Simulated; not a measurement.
Given:

CuCl (zinc blende, F-43m), a = 5.3574 Å, b = 5.3574 Å, c = 5.3574 Å, α = 90.00°, β = 90.00°, γ = 90.00°; the cell used has 2 atoms.

This is the r²SCAN-relaxed structure.

**Question.** All from DFT-r²SCAN with PAW potentials, unless another level is named. Give the formation energy from the elements (no fitted shifts).

**Answer.** -48 kJ/mol of atoms.

**Question.** What about the HSE06 gap on the r²SCAN cell?

**Answer.** 2.40 eV.

**Question.** And the electron effective mass?

**Answer.** 0.27 mₑ (isotropic).

**Question.** And the band gap?

**Answer.** 0.96 eV (direct).

**Question.** Next, the hole effective mass, band 3 of 3 at the edge?

**Answer.** 0.61 along [100], 0.46 along [110], 0.43 along [111] (mₑ).

**Question.** What about the weight of the valence-edge state by species (Voronoi cells)?

**Answer.** Cu 77 %, Cl 23 %.

The cell was relaxed with r²SCAN under the symmetry of its start; phonons on a q-mesh show no instability. No spin polarisation was allowed. The references are the lowest solids computed at this level, not always the standard phases (solids in place of the gases).

Potentials: the earlier of the program's two PAW sets.
